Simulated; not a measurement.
**antiAuCu3-structured Th3Mg**

Computed with an electronic-structure code (plane waves, PAW, 420 eV cutoff): PBEsol, scalar-relativistic, no spin polarisation, Γ-centred 6×6×6 mesh, 0.05 eV Gaussian smearing. The datasets are the program's generated set soft_2.

```
Th Mg
1.0
     4.88733    0.00000    0.00000
     0.00000    4.88733    0.00000
     0.00000    0.00000    4.88733
Th Mg
3 1
Direct
  0.00000 0.50000 0.50000
  0.50000 0.50000 0.00000
  0.50000 0.00000 0.50000
  0.00000 0.00000 0.00000
```

This is a trial structure made by placing the elements on a prototype's sites, so it needn't be the stable form.

Cell and atoms are those of this level's equilibrium.

The cell has space group Pm-3m (read at 0.01 Å). In it the stress is -0.04, -0.04, -0.04, 0.00, 0.00, 0.00 GPa and the largest force component 0.000 eV/Å. Each change below starts from this cell, without further relaxation. Stress is in GPa, positive in compression, in the order xx, yy, zz, yz, xz, xy; energies are counted from the cell above and are free energies with the smearing's entropy, which match forces and stress in a metal.

Task: What happens when atom 4 (Mg) is moved by 0.08 Å along y?

Result: The energy changes by 11.5 meV per cell, and the force on it along the shift is -0.287 eV/Å (−F/u = 3.59 eV/Å²). Stress: -0.01, 0.00, -0.01, 0.00, 0.00, 0.00.
```tsv
atom	Fx (eV/Å)	Fy	Fz
Th1	0.000	0.132	0.000
Th2	0.000	0.132	0.000
Th3	0.000	0.023	0.000
Mg4	0.000	-0.287	0.000
```
In a harmonic crystal the energy would rise by −½F·u = ½ × 3.59 × 0.08² eV = 11.5 meV, which matches.

Task: What stress follows from an engineering strain of 1 % in xz, atoms carried along?

Result: -0.03, -0.05, -0.03, 0.00, -0.55, 0.00 GPa; the energy changes by 2.0 meV per cell.
The change of the stress over the strain gives a clamped-atom stiffness of about 55 GPa for this component.
In a harmonic crystal the energy would rise by V(½Cε² − σ₀ε), with σ₀ the stress of the unstrained cell, = 2.0 meV, which matches.

Scalar-relativistic only: spin–orbit splittings of the heavy atoms' levels are missing.

Cost: 3 timed runs behind this (PBEsol single point; inputs of 4 atoms) took 4.3 to 8.9 s of wall time each, on 4 threads (processor not recorded). The program was a development build.
